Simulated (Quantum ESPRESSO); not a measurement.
**Band energies of CsICl2 at +1 % isotropic strain**

```xyz
4
Lattice="3.1367 1.8110 4.1430 -3.1367 1.8110 4.1430 0.0000 -3.6220 4.1430" Properties=species:S:1:pos:R:3 pbc="T T T"
Cl     0.0000     0.0000     8.7564
Cl     0.0000     0.0000     3.6726
I      0.0000     0.0000     6.2145
Cs     0.0000     0.0000     0.0000
```

PBEsol (pw.x of Quantum ESPRESSO, ONCV potentials, scalar-relativistic); path ΓLB1,BZΓX,QFP1Z,LP; energies in eV from the valence-band maximum.

```csv
k (1/Å),point,band 11,band 12,band 13,band 14,band 15,band 16,band 17,band 18
0.00,Γ,-2.22,-1.78,-1.78,-0.91,-0.91,2.71,4.74,5.25
0.25,,-2.13,-1.80,-1.80,-1.01,-0.68,2.57,5.34,5.65
0.50,,-1.91,-1.84,-1.71,-1.17,-0.31,2.40,6.48,6.52
0.63,L,-1.87,-1.85,-1.68,-1.20,-0.25,2.37,6.69,6.72
0.87,,-2.05,-1.82,-1.48,-0.99,-0.24,2.36,6.12,6.34
1.10,,-1.88,-1.80,-1.43,-0.56,-0.21,2.36,5.83,6.16
1.22,B1,-1.80,-1.76,-1.45,-0.38,-0.18,2.37,5.94,6.36
1.22,B,-1.80,-1.76,-1.45,-0.38,-0.18,2.37,5.94,6.36
1.63,Z,-1.67,-1.44,-1.44,-0.13,-0.13,2.38,6.30,6.80
1.85,,-1.78,-1.44,-1.44,-0.32,-0.32,2.38,5.79,6.83
2.07,,-1.82,-1.50,-1.50,-0.70,-0.70,2.18,5.34,5.98
2.39,Γ,-2.22,-1.78,-1.78,-0.91,-0.91,2.71,4.74,5.25
2.59,,-2.25,-1.87,-1.76,-0.91,-0.83,2.68,5.11,5.46
2.89,,-2.10,-1.91,-1.54,-0.86,-0.47,2.58,5.74,6.32
3.09,,-2.03,-1.91,-1.42,-0.78,-0.21,2.52,5.79,5.88
3.19,X,-2.12,-1.88,-1.42,-0.75,-0.10,2.51,5.59,5.73
3.19,Q,-2.12,-1.88,-1.42,-0.75,-0.10,2.51,5.59,5.73
3.39,F,-2.15,-1.84,-1.46,-0.72,0.00,2.50,5.30,5.66
3.62,,-1.88,-1.74,-1.47,-0.50,-0.08,2.40,5.69,5.95
3.73,P1,-1.76,-1.72,-1.48,-0.30,-0.17,2.37,6.03,6.29
3.82,,-1.72,-1.65,-1.46,-0.22,-0.15,2.38,6.21,6.64
4.00,,-1.68,-1.47,-1.44,-0.14,-0.13,2.38,6.33,6.71
4.09,Z,-1.67,-1.44,-1.44,-0.13,-0.13,2.38,6.30,6.80
4.09,L,-1.87,-1.85,-1.68,-1.20,-0.25,2.37,6.69,6.72
4.18,,-1.88,-1.77,-1.68,-1.15,-0.25,2.41,6.64,6.72
4.36,,-1.91,-1.70,-1.59,-0.79,-0.24,2.51,6.26,6.59
4.64,P,-1.76,-1.72,-1.48,-0.30,-0.17,2.37,6.03,6.29
```

The PBEsol gap is indirect, 2.18 eV, from F to 57 % of the way from Z to Γ; the smallest direct gap is 2.48 eV.

Without spin-orbit coupling, band edges of such heavy elements can be off by tenths of an eV.

Geometry strained from the cell relaxed with PBEsol, atoms relaxed again.
